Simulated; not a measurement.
ZnAu (CsCl type, space group No. 221), a = b = c = 3.1866 Å, α = β = γ = 90.00°.

Relaxed with PBE.

Task: Decompose the optical modes at the zone centre into irreducible representations, and say which are infrared and Raman allowed.

Result: Point group m-3m: Γ_opt = T1u. Infrared: T1u. Raman: none.

Task: Assign frequencies (DFPT, DFT-PBE with PAW potentials).

Result: T1u 129 cm⁻¹.

Space group Pm-3m (CsCl type). The PBE relaxation kept the symmetry of its start; of distortions, only those at the zone centre were tested. As this level gives no gap, phonon frequencies hold no LO–TO term and depend on the k-mesh and smearing (Fermi–Dirac, 0.1 eV here). Scalar-relativistic: spin–orbit coupling is off unless named, which matters more the heavier the elements.

Potentials: the later of the program's two PAW sets.
